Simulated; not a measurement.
An input:

Input:
```yaml
crystal:
  lattice:
    - [-0.1066006254, -2.6082922419, -4.9920122039]
    - [2.6292113791, -4.521944688, 0.0]
    - [-2.5205120669, -4.521944688, 0.0]
  atoms:
    - { symbol: Ag, position: [0.0, 0.0, 0.0] }
    - { symbol: Sn, position: [0.5, 0.5, 0.5] }
    - { symbol: F, position: [0.2790825635, 0.5631043857, 0.8736429253] }
    - { symbol: F, position: [0.7209174365, 0.4368956143, 0.1263570747] }
    - { symbol: F, position: [0.7378287562, 0.7513247291, 0.4139102493] }
    - { symbol: F, position: [0.2621712438, 0.2486752709, 0.5860897507] }
    - { symbol: F, position: [0.7345596084, 0.1234851707, 0.7411634273] }
    - { symbol: F, position: [0.2654403916, 0.8765148293, 0.2588365727] }
kpoints:
  mp_grid: { grid: [6, 6, 7] }
  band_path:
    path:
      - [[0.0, 0.0, 0.0], [0.5, 0.0, 0.0]]  # Γ-X
      - [[0.0, 0.5, 0.0], [0.0, 0.0, 0.0], [0.0, 0.0, 0.5]]  # Y-Γ-Z
      - [[0.5, 0.5, 0.5], [0.0, 0.0, 0.0], [0.0, 0.5, 0.5]]  # R-Γ-T
      - [[0.5, 0.0, 0.5], [0.0, 0.0, 0.0], [0.5, 0.5, 0.0]]  # U-Γ-V
      - [VBM, CBM]
    npoints: 16
hamiltonian:
  xc: r2scan
  pseudopotentials: { kind: paw }
magnetization: { spin_polarized: true }
scf:
  n_extra_bands: 16
  convergence: { dr2_threshold: 0.0000000001 }
  occupations: { method: gaussian, width: 0.02 }
checkpoint: { write: static.run }
output:
  forces: true
  stress: true
  eigenvalues: true
  cutoff_correction: 700 eV
  dos:
    e_range: [-15.0, 12.0]
    de: 0.05
    nscf_kmesh: { grid: [9, 10, 10] }
    projected: { site_lists: { cell: [Ag, F, Sn] } }
```

How many symmetry operations and irreducible k-points will the run report?

2 operations, 128 of 252 k-points.

With a cutoff of 500 eV, how many plane waves at Γ?

2957.

It took around 8 core-minutes (rough) on shared server cores.

Space group P-1. The first step of the workflow began from a Materials Project structure, measured or hypothetical; the Crystallography Open Database files this formula in space group No. 2, but the cells were not matched. Its standing as an ambient phase is unchecked. The cell was relaxed with r²SCAN under the symmetry of its start; its stability against distortions is not shown here. The run started spin-polarised, from site moments not shown in the input. The final state is ferromagnetic, chosen from 3 collinear starts compared on coarse meshes (ties went to the first, and starts can fall back to one state), not a proven ground state. Other orbital occupations within this spin state were not tried. No Hubbard U is applied. Spin–orbit coupling is left out wherever it is not named.

Potentials: the later of the program's two PAW sets.

The program is a plane-wave DFT code.
